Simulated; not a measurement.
# Stress against strain in ZrC

```xyz
2
Lattice="0.0000 2.3502 2.3502 2.3502 0.0000 2.3502 2.3502 2.3502 0.0000" Properties=species:S:1:pos:R:3 pbc="T T T"
Zr    2.3502    2.3502    2.3502
C     0.0000    0.0000    0.0000
```

Atom numbers follow the list: Zr1, C2.

Conventional cell: a = 4.700 Å, b = 4.700 Å, c = 4.700 Å, α = 90.00°, β = 90.00°, γ = 90.00°. Zr (atom 1) has 6 C at 2.35 Å as nearest neighbours. Around C (atom 2) lie 6 Zr at 2.35 Å.

The geometry is COD entry 1562921, unchecked; take it as a test cell.

Theory: DFT, PBEsol, all-electron LAPW, scalar-relativistic.

The runs use a Γ-centred 15×15×15 k mesh, Fermi–Dirac smearing of 0.05 eV, basis error target 0.5 meV/atom, no spin polarisation.

The strain is applied along the Cartesian axes of the cell as listed (the other components stay zero). Fractional coordinates are held (clamped ions).

σ is the change of stress from the unstrained cell, whose pressure is -4.53 GPa (positive in compression); in σ tension is positive, so slopes are stress–strain coefficients at that pressure. In a metal the k mesh adds noise.

Only quantities that a quadratic follows smoothly over the whole series are listed; rougher ones are left out.

```
εxx = εyy  σzz (GPa)  σxx (GPa)
  -0.0200      -4.16     -12.54
   0.0000       0.00       0.00
   0.0100       1.94       5.20
   0.0200       3.78       9.77
```

(1) Fit the series and read off the stiffness at zero strain.

(2) One run, at εxx = εyy = -0.0100, is withheld. Predict its row.

## Answers

(1) Least-squares fits y = p0 + p1 x + p2 x² to the rows give σzz (GPa): p1 = 199, p2 = -480; σxx (GPa): p1 = 558, p2 = -3400. So 2 C12 = 199 GPa and C11 + C12 = 558 GPa.

(2) The fits give -2.03, -5.93; the run gave -2.04, -5.89.

Time and hardware: 5 timed runs behind this (inputs of 2 atoms) took 27 to 55 s of wall time each (median 53 s), on one thread of Arm Neoverse V2 or Intel Xeon Platinum 8375C (Ice Lake). Launch command: `dft run input.yaml --threads 1 --pin off --max-ram 3072MiB --backend cpu --events-out ev --progress --plain --runs-dir out`. The hosts were shared, so the times are rough. The program was a development build.
